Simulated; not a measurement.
Q: Volume from PBE minus that from r²SCAN (% of the latter), each on its own relaxed cell (plane waves, PAW; no spin–orbit coupling, no Hubbard U), over 17 phases of the class «sulfides, selenides and tellurides»: what sign and size do you expect?

A: Mean 1.3 %, median 1.3 %, mean absolute 1.4 %; eight in ten lie between 0.0 and 2.6 %, and 88 % are above zero.

Some cases that may be named, with their rank among the 17 from the lowest: WS2, Pa-3 (W on 4a, S on 8c) -1.0 % (rank 1); BeTe, rock salt -0.6 % (rank 2); TeMo, CsCl type 1.2 % (rank 8); TePt, CsCl type 1.3 % (rank 9); CdTe, zinc blende 2.8 % (rank 16); ZnSe, zinc blende 3.6 % (rank 17).

The phases are those computed here (of each formula those with measured values and the lowest at some level among the few structures computed, which need not include the stable one), not a balanced benchmark, and neither functional is the truth. Pairs that end in unlike spin orders or unlike minima (c/a over 6 % apart, 30 % for weakly bound crystals), magnets with 4f shells, solids of gases and phases set aside for tests are left out.

1 of the phases carry moments, in the orders computed and without U.

Spin orders computed, not proven ground states: WS2, Pa-3 (W on 4a, S on 8c) with PBE ferromagnetic (about 1.2 μB on each W); WS2, Pa-3 (W on 4a, S on 8c) with r²SCAN ferromagnetic (about 2.0 μB on each W), so its volume difference also compares unlike moments. Typed or built starts, not in the databases checked: WS2, Pa-3 (W on 4a, S on 8c); BeTe, rock salt; TePt, CsCl type; TeMo, CsCl type. Not the usual ambient phase: WS2, Pa-3 (W on 4a, S on 8c); BeTe, rock salt; TePt, CsCl type; TeMo, CsCl type. All cells were relaxed under the symmetry of their starts (and spin orders); stability against distortions was not tested throughout. Named crystals with no word on spin ran without spin polarisation. Scalar-relativistic: spin–orbit coupling is off unless named, which matters more the heavier the elements.

Potentials: the earlier of the program's two PAW sets.

The program is a plane-wave DFT code.
